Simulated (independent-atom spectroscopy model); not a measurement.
X-ray reflectivity of ZnSe / V / Cu / Si

Simulated: specular X-ray reflectivity by Parratt recursion with Névot-Croce roughness and Henke factors; no beam divergence or background; θ is the grazing angle of incidence, not 2θ. Photon energy 8047.8 eV; layers from the top.

| layer | density (g/cm³) | thickness (nm) | roughness of its top (nm) |
| --- | --- | --- | --- |
| ZnSe | 5.05 | 2.43 | 0.4 |
| V | 6.03 | 13.7 | 0.5 |
| Cu | 8.2 | 25.7 | 0.31 |
| Si | 2.33 | substrate | 0.51 |

```
θ (°)  log₁₀ R
 0.07    -0.01
 0.09    -0.01
 0.11    -0.02
 0.13    -0.02
 0.15    -0.03
 0.17    -0.03
 0.19    -0.04
 0.21    -0.04
 0.23    -0.05
 0.25    -0.06
 0.27    -0.08
 0.29    -0.10
 0.31    -0.13
 0.33    -0.20
 0.35    -0.36
 0.37    -1.11
 0.39    -0.79
 0.41    -0.78
 0.43    -1.29
 0.45    -0.89
 0.47    -1.21
 0.49    -2.88
 0.51    -1.70
 0.53    -1.67
 0.55    -2.63
 0.57    -2.29
 0.59    -1.69
 0.61    -1.72
 0.63    -2.23
 0.65    -2.96
 0.67    -2.17
 0.69    -2.01
 0.71    -2.26
 0.73    -3.14
 0.75    -3.19
 0.77    -2.59
 0.79    -2.65
 0.81    -3.39
 0.83    -3.58
 0.85    -2.68
 0.87    -2.48
 0.89    -2.63
 0.91    -3.22
 0.93    -4.82
 0.95    -3.24
 0.97    -3.02
 0.99    -3.24
 1.01    -3.92
 1.03    -3.57
 1.05    -3.14
 1.07    -3.11
 1.09    -3.47
 1.11    -4.70
 1.13    -3.69
 1.15    -3.22
 1.17    -3.17
 1.19    -3.44
 1.21    -4.29
 1.23    -4.43
 1.25    -3.74
```

The reflectivity stays below one half from 0.35° on. Away from its ends the grid shows 11 minima deeper than 0.02 in log₁₀ R, and log₁₀ R is -3.7 at 1.25°.
